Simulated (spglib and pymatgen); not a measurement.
This cell was written in a non-standard basis with a shifted origin.

```
CELL_PARAMETERS angstrom
      0.06604    -3.63515     5.01301
     -3.05506     2.52035     1.86787
     -3.13670    -2.49302    -1.76647
ATOMIC_POSITIONS crystal
  Hg 0.74185 0.36461 0.51024
  Hg 0.24185 0.86461 0.01024
  Se 0.99185 0.36461 0.01024
  Se 0.49185 0.86461 0.51024
```

Task: Reduce this cell to its standard setting and name the space group.

Result: Cubic, point group -43m, Pearson symbol cF8, zinc blende structure; the primitive cell holds 2 atoms. Sites, in one of the equivalent choices of origin:

Space group F-43m (No. 216); a = b = c = 6.193 Å, α = β = γ = 90.00°

| atom | site | symmetry | x | y | z |
|---|---|---|---|---|---|
| Hg | 4a | -43m | 0.0000 | 0.0000 | 0.0000 |
| Se | 4d | -43m | 0.7500 | 0.7500 | 0.7500 |

The structure is the DFT-relaxed one (GGA, GGA+U or r2SCAN) of Materials Project entry mp-820. By spglib and pymatgen, symprec 0.01 Å.
